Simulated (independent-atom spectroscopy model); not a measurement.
Ion backscattering of CeRh

Material: CeRh, density 9.283 g/cm³ (from a DFT-relaxed cell). Calculated for a thin film: kinematic factor at the mean atomic weight, Rutherford cross section in the laboratory frame with L'Ecuyer screening, area = atoms × cross section. Energy loss, isotope splitting and nuclear resonances are left out, resolution is ideal, and atoms about as light as the ion give no peak.

Input settings:

```yaml
task: "rbs"
elements: ["Ce", "Rh"]
counts: [1, 1]
density: 9.283   # g/cm^3
ion: "He"
ion_energy: 2.0   # MeV
scattering_angle: 120   # deg
```

Conditions: 2 MeV ⁴He ions, scattering angle 120°.

| energy (keV) | assignment | relative intensity | kinematic factor | cross section (b/sr) |
| --- | --- | --- | --- | --- |
| 1780 | Rh | 60.3 | 0.8898 | 4.62 |
| 1836 | Ce | 100.0 | 0.9178 | 7.66 |

**Question.** How do the shares of the listed intensity compare with the atomic fractions?

**Answer.** Ce: 62.4 % of the intensity, 50.0 % of the atoms; Rh: 37.6 % of the intensity, 50.0 % of the atoms. The Rutherford cross section grows roughly as Z².
